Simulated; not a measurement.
KF (rock salt, space group No. 225) at seven volumes, DFT-r²SCAN with PAW potentials, scaled uniformly. One row is withheld.

```csv
V (Å³/atom),P (GPa),gap on the k-mesh (eV)
17.103,4.23,7.45
17.667,2.57,7.26
18.231,?,?
18.795,0.01,6.91
19.358,-0.96,6.75
19.922,-1.77,6.60
20.486,-2.45,6.47
```

Task: Fit the shown pressures and predict the withheld one.

Result: P = (3/2)B₀(x^(7/2) − x^(5/2))[1 + (3/4)(B′ − 4)(x − 1)] with x = (V₀/V)^(2/3). Least squares on the six rows gives V₀ = 18.801 Å³/atom, B₀ = 35.3 GPa, B′ = 4.96. At V = 18.231, x = 1.0207 and P = 1.17 GPa. The run itself gave 1.18 GPa.

Task: Do the same for the gap.

Result: A parabola in y = ln(V/V₀) gives E_g = 6.91 + (-5.4)y + (4)y² eV; at y = -0.0308 that is 7.08 eV. The run gave 7.08 eV.

Space group Fm-3m (rock salt). The r²SCAN relaxation kept the symmetry of its start; phonons on a q-mesh show no instability.

Potentials: the later of the program's two PAW sets.
